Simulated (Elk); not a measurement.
# VRu: levels along high-symmetry lines

```
CELL_PARAMETERS angstrom
3.00283 0.00000 0.00000
0.00000 3.00283 0.00000
0.00000 0.00000 3.00283
ATOMIC_POSITIONS crystal
V 0.50000 0.50000 0.50000
Ru 0.00000 0.00000 0.00000
```

Atom numbers follow the list: V1, Ru2.

Conventional cell: a = 3.003 Å, b = 3.003 Å, c = 3.003 Å, α = 90.00°, β = 90.00°, γ = 90.00°. Around V (atom 1) lie 8 Ru at 2.60 Å. Ru (atom 2) is surrounded by 8 V at 2.60 Å.


Runs of this kind can end on a higher state of the open shell or of the magnetic order, so this needn't be the ground state of the method.

Level of theory: Elk 11.2.3 with local patches, DFT, PBE, all-electron APW+lo, Dirac cores, scalar-relativistic bands with second-variational spin-orbit coupling.

Numerical set-up: a Γ-centred 10×10×10 k mesh, Fermi–Dirac smearing of 0.0816 eV, R·Kmax = 8 on the mean sphere radius, lmax = 10, spin-polarised from start moments V1 up, magnetisation along z, ending with a spin moment of 0.33 μB in the cell; no run of a second program bears this one out, and levels, gaps and moments can depend on Elk's basis and start; second-variational spin–orbit splittings of p shells run somewhat low.

Points in fractions of the reciprocal vectors of this cell: Γ (0, 0, 0), X (0, 0.5, 0), M (0.5, 0.5, 0), R (0.5, 0.5, 0.5). The path joins them by straight lines in the order Γ–X–M–Γ–R–X–R–M; legs that retrace an earlier one aren't tabulated. Energies are in eV from the Fermi level.

Problem. Metal or insulator at this level of theory?

Solution. No gap opens: metallic or semimetallic.

Problem. Tabulate bands 25 to 31, counted from the lowest band of the run, along the path.

Solution. 
| k (1/Å) | point | band 25 | band 26 | band 27 | band 28 | band 29 | band 30 | band 31 |
| --- | --- | --- | --- | --- | --- | --- | --- | --- |
| 0.00 | Γ | -2.15 | -2.11 | -2.00 | -1.97 | 0.56 | 0.56 | 0.73 |
| 0.35 |  | -2.13 | -2.12 | -1.90 | -1.83 | 0.09 | 0.26 | 0.75 |
| 0.70 |  | -2.20 | -2.20 | -1.36 | -1.33 | -1.05 | -0.89 | 0.03 |
| 1.05 | X | -2.20 | -2.20 | -1.90 | -1.70 | -0.90 | -0.88 | -0.52 |
| 1.31 |  | -2.40 | -2.30 | -1.92 | -1.84 | -1.03 | -0.90 | -0.38 |
| 1.57 |  | -2.84 | -2.79 | -1.64 | -1.51 | -0.12 | -0.05 | 0.06 |
| 1.83 |  | -1.29 | -1.27 | -0.35 | -0.22 | 0.14 | 0.29 | 0.57 |
| 2.09 | M | 0.18 | 0.19 | 0.24 | 0.39 | 0.66 | 0.73 | 0.78 |
| 2.46 |  | -1.93 | -1.88 | -1.04 | -1.00 | 0.04 | 0.25 | 0.52 |
| 2.83 |  | -2.52 | -2.49 | -1.85 | -1.83 | -0.19 | 0.05 | 0.19 |
| 3.20 |  | -2.25 | -2.19 | -1.71 | -1.67 | 0.30 | 0.46 | 0.59 |
| 3.57 | Γ | -2.15 | -2.11 | -2.00 | -1.97 | 0.56 | 0.56 | 0.73 |
| 3.93 |  | -2.30 | -2.27 | -1.67 | -1.64 | 0.45 | 0.46 | 0.61 |
| 4.30 |  | -2.95 | -2.95 | -2.41 | -2.36 | 0.45 | 0.48 | 0.56 |
| 4.66 |  | -3.13 | -3.10 | -3.03 | -2.99 | 0.55 | 0.55 | 0.72 |
| 5.02 |  | -2.41 | -2.31 | -2.27 | -2.24 | 0.35 | 0.37 | 0.43 |
| 5.38 | R | -2.21 | -2.06 | -2.01 | -1.97 | 0.28 | 0.28 | 0.28 |
| 5.68 |  | -2.37 | -2.33 | -2.00 | -1.78 | 0.31 | 0.33 | 0.35 |
| 5.98 |  | -3.03 | -3.03 | -1.73 | -1.52 | 0.29 | 0.45 | 0.49 |
| 6.27 |  | -2.97 | -2.93 | -1.81 | -1.64 | 0.00 | 0.06 | 0.22 |
| 6.57 |  | -2.09 | -2.04 | -2.01 | -1.96 | -0.98 | -0.84 | -0.35 |
| 6.86 | X | -2.20 | -2.20 | -1.90 | -1.70 | -0.90 | -0.88 | -0.52 |
| 8.34 | R | -2.21 | -2.06 | -2.01 | -1.97 | 0.28 | 0.28 | 0.28 |
| 8.69 |  | -1.86 | -1.75 | -1.66 | -1.54 | 0.26 | 0.26 | 0.36 |
| 9.04 |  | -0.61 | -0.47 | -0.46 | -0.32 | 0.21 | 0.21 | 0.31 |
| 9.39 | M | 0.18 | 0.19 | 0.24 | 0.39 | 0.66 | 0.73 | 0.78 |

Time and hardware: the Elk run behind this (2 atoms in its input) took 7.4 min of wall time on one thread (processor not recorded).
